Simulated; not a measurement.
Q: Each is relaxed and computed with plane-wave PAW PBE. Which is the only metal?
A. GaP, zinc blende
B. NbP, CsCl type
C. NbN, I4_1md (Nb on 4a, N on 4a)
D. LiNbO3, R3c (Li on 6a, Nb on 6a, O on 18b)

A: B, NbP, CsCl type. NbP: metal; NbN: gap 0.32 eV (indirect); LiNbO3: gap 3.53 eV (indirect); GaP: gap 1.58 eV (direct in this PBE run at the relaxed lattice constant; real GaP has an indirect gap). Constructed cells (a structure type filled with these elements, in neither database checked): NbP, CsCl type; NbN, I4_1md (Nb on 4a, N on 4a). Not the usual ambient phase: NbP, CsCl type; NbN, I4_1md (Nb on 4a, N on 4a). All cells were relaxed under the symmetry of their starts (and spin orders); stability against distortions was not tested throughout. Rows with no word on spin ran without spin polarisation. Spin–orbit coupling is left out wherever it is not named.

Potentials: the later of the program's two PAW sets.
